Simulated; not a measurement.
An input:

Input:
```yaml
crystal:
  lattice:
    - [0.0, 2.99818, 2.99818]
    - [2.99818, 0.0, 2.99818]
    - [2.99818, 2.99818, 0.0]
  atoms:
    - { symbol: Au, position: [0.0, 0.0, 0.0] }
    - { symbol: Au, position: [0.25, 0.25, 0.25] }
kpoints:
  mp_grid: { grid: [10, 10, 10] }
basis: { xc_grid: 2 }
hamiltonian:
  xc: pbe
  pseudopotentials: { paw: { folder: ./paw }, kind: paw }
scf:
  occupations: { method: gaussian, width: 0.1 }
relax:
  f_tol: 0.02
  max_steps: 150
  cell: {}
output: { eigenvalues: true }
```

Task: How many symmetry operations and irreducible k-points will the run report?

Result: 48 operations, 47 of 1000 k-points.

Task: With a cutoff of 420 eV, how many plane waves at Γ?

Result: 1067.

It took about 22 core-seconds (a rough figure) on shared server cores.

Space group Fd-3m (diamond). The start of the workflow was typed in or built on a structure type; neither database checked (COD, Materials Project) lists it. It is not the phase usual at ambient conditions (space group No. 225). The cell was relaxed with PBE under the symmetry of its start; its stability against distortions is not shown here. Scalar-relativistic: spin–orbit coupling is off unless named, which matters more the heavier the elements.

Potentials: the earlier of the program's two PAW sets.

The program is a plane-wave DFT code.
